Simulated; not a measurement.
GeO2:
```cif
data_Ge2O4
_chemical_formula_sum 'Ge2 O4'
_space_group_name_H-M_alt 'P42/mnm'
_space_group_IT_number 136
_space_group_name_Hall '-P 4n 2n'
_cell_length_a 4.41246
_cell_length_b 4.41246
_cell_length_c 2.87074
_cell_angle_alpha 90.000
_cell_angle_beta 90.000
_cell_angle_gamma 90.000
loop_
_atom_site_label
_atom_site_type_symbol
_atom_site_symmetry_multiplicity
_atom_site_Wyckoff_symbol
_atom_site_fract_x
_atom_site_fract_y
_atom_site_fract_z
_atom_site_occupancy
Ge1 Ge 2 a 0.00000 0.00000 0.00000 1
O1 O 4 f 0.30603 0.30603 0.00000 1
```

Relaxed at zero pressure with the unnamed program at the r²SCAN level (PAW).

Q: The volume is raised by 6 % and shape and atoms relax at that volume. What pressure results, and how do the axes share the change?

A: -11.8 GPa; a 2.6 %, b 2.6 %, c 0.7 %; the energy rises by 22 meV/atom.

Q: The gap sampled on the k-mesh is 2.49 eV before. And after?

A: 1.87 eV.

Q: Give the new structure.

A: 
Space group P4₂/mnm (No. 136); a = 4.528 Å, b = 4.528 Å, c = 2.890 Å, α = 90.00°, β = 90.00°, γ = 90.00°

```csv
atom,site,symmetry,x,y,z
Ge,2a,m.mm,0.0000,0.0000,0.0000
O,4f,m.2m,0.3088,0.3088,0.0000
```

The phase is kept; no other phase was compared at this pressure.

Space group P4_2/mnm (rutile). Symmetry was held in the r²SCAN relaxation; distortions were tested only at zero pressure and at the zone centre, not in the stretched cell. Scalar-relativistic: spin–orbit coupling is off unless named, which matters more the heavier the elements.

Potentials: the earlier of the program's two PAW sets. The files were generated under PBE; for other functionals the program regenerates the frozen cores, and for LDA and PBEsol the local potential too.
